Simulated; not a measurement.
HfC in space group P-6m2 (No. 187; Hf on 1a, C on 1d) under volume change, PBEsol in a plane-wave PAW code, shape and atoms relaxed at each volume.

| V (Å³/atom) | E − E(relaxed) (meV/atom) | P (GPa) |
|---|---|---|
| 11.662 | 79.1 | 23.67 |
| 12.046 | ? | ? |
| 12.431 | ? | ? |
| 12.815 | 0.0 | 0.00 |
| 13.200 | 7.2 | -5.90 |
| 13.584 | 27.6 | -10.98 |
| 13.969 | 59.4 | -15.38 |

Problem. Some entries are withheld; supply them.

Solution. 
- 12.431, E − E(relaxed) (meV/atom): 7.9
- 12.431, P (GPa): 6.78
- 12.046, E − E(relaxed) (meV/atom): 33.4
- 12.046, P (GPa): 14.63

Problem. What does a third-order Birch–Murnaghan fit give for V₀, B₀ and B′?

Solution. V₀ = 12.82 Å³/atom, B₀ = 210 GPa, B′ = 3.8.

The start of the workflow was typed in or built on a structure type; neither database checked (COD, Materials Project) lists it. It is not the phase usual at ambient conditions (space group No. 225). The cell was relaxed with PBEsol under the symmetry of its start; its stability against distortions is not shown here. No spin polarisation was allowed. Spin–orbit coupling is left out wherever it is not named.

Potentials: the earlier of the program's two PAW sets. The files were generated under PBE; for other functionals the program regenerates the frozen cores, and for LDA and PBEsol the local potential too.
